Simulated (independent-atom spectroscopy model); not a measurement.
**SrZn₂Ge₂: calculated X-ray and electron spectroscopy data**

Density 5.953 g/cm³ (from a DFT-relaxed cell); formula mass 364 g/mol; mass fractions Sr 24.1 %, Zn 36.0 %, Ge 39.9 %.

**X-ray fluorescence.** Calculated with the Sherman equation for a thick sample under monochromatic light: primary fluorescence only, ideal detector. Only a fixed set of main lines is modelled (Kα, Kβ; from Sc Lℓ, Lη, Lα, Lβ1-4,6,15, Lγ1-3; from Gd Mα and Mβ, which are rough), and Siegbahn partners within 80 eV are merged at their weighted mean. Lines under 1 keV or 0.3 % are left out.

Conditions: 15 keV photons, incidence 30°, take-off 60° from the surface.

```tsv
energy (keV)	assignment	relative intensity	depth (μm)
8.631	Zn Kα1,2	94.0	7.9
9.572	Zn Kβ1,3	14.0	8.6
9.876	Ge Kα1,2	100.0	6.1
10.980	Ge Kβ1,3	16.2	6.9
11.101	Ge Kβ2	0.36	6.9
```

The depth is the 1/e sampling depth of each line in this geometry.

**Photoelectron survey.** Peak areas are calculated for a homogeneous solid (computed cross sections, dipole angular factors, TPP-2M paths, tabulated binding energies of the elements, no chemical shifts). The TPP-2M gap parameter is set to 0, which shortens the paths if the solid is an insulator. At this photon energy non-dipole terms are ignored and TPP-2M is extrapolated. Listed are full shells bound by more than 14 eV, with kinetic energy above 150 eV and area above 1 % of the strongest (a doublet is listed only if both partners pass the cuts on binding and kinetic energy, and then whole if its stronger partner passes 1 %); Auger lines and the 2s levels of N, O and F are left out, and shallow levels are bands in real solids.

Conditions: photon energy 5414.7 eV, 54.7° between source and analyser.

Peaks as binding energy (eV) (assignment, relative intensity): 20.1 (Sr 4p3/2, 2.1), 21.6 (Sr 4p1/2, 1.2), 29.2 (Ge 3d5/2, 1.4), 29.8 (Ge 3d3/2, 0.95), 38.9 (Sr 4s, 2.4), 88.6 (Zn 3p3/2, 11.0), 91.4 (Zn 3p1/2, 5.9), 120.8 (Ge 3p3/2, 15.3), 124.9 (Ge 3p1/2, 8.3), 134.2 (Sr 3d5/2, 3.1), 136.0 (Sr 3d3/2, 2.1), 139.8 (Zn 3s, 14.9), 180.1 (Ge 3s, 18.3), 270.0 (Sr 3p3/2, 17.6), 280.3 (Sr 3p1/2, 9.7), 358.7 (Sr 3s, 15.3), 1021.8 (Zn 2p3/2, 76.2), 1044.9 (Zn 2p1/2, 40.9), 1196.2 (Zn 2s, 83.7), 1217.0 (Ge 2p3/2, 100.0), 1248.1 (Ge 2p1/2, 53.8), 1414.6 (Ge 2s, 95.2), 1940.0 (Sr 2p3/2, 94.3), 2007.0 (Sr 2p1/2, 51.0), 2216.0 (Sr 2s, 60.4).

**Electron mean free paths.** Computed with TPP-2M (inelastic) and free-atom Dirac partial waves (elastic, transport); the effective attenuation length for overlayers is L = λ(1 − 0.738 ω) with albedo ω = λ/(λ + λ_tr). The TPP-2M gap parameter is set to 0, which shortens the paths if the solid is an insulator. Both formulas are extrapolated above 2 keV.

TPP-2M valence count per formula unit: 34; free-electron plasmon energy 21.5 eV.

```csv
energy (eV),inelastic λ (nm),elastic (nm),transport (nm),albedo,attenuation length (nm)
100,0.493,0.368,1.16,0.298,0.385
200,0.653,0.473,1.29,0.337,0.491
500,1.15,0.736,2.53,0.312,0.886
722,1.49,0.898,3.78,0.284,1.18
1400,2.47,1.30,8.64,0.222,2.06
2000,3.26,1.60,14.0,0.189,2.81
2050,3.33,1.63,14.5,0.186,2.87
5000,6.88,2.84,53.9,0.113,6.31
```

**Core-loss edges.** Calculated core-loss signals from Born partial cross sections, each subshell integrated from its own tabulated edge; fine structure, white lines and giant resonances are missing. Listed are K, p, d and f edges from 35 to 3200 eV; where a pair is split by more than 0.35 of the window only the lower edge is given, and overlap of windows is ignored.

Conditions: 80 keV beam, collection semi-angle 50 mrad, window 50 eV.

```
edge (eV)  assignment  relative intensity  cross section (b)
       89     Zn M2,3               100.0              25500
      121     Ge M2,3                57.6              14700
      134     Sr M4,5                87.1              44400
      270     Sr M2,3                12.1               6160
     1022       Zn L3                 3.4                855
     1217       Ge L3                 2.1                540
     1940       Sr L3                0.35                179
```
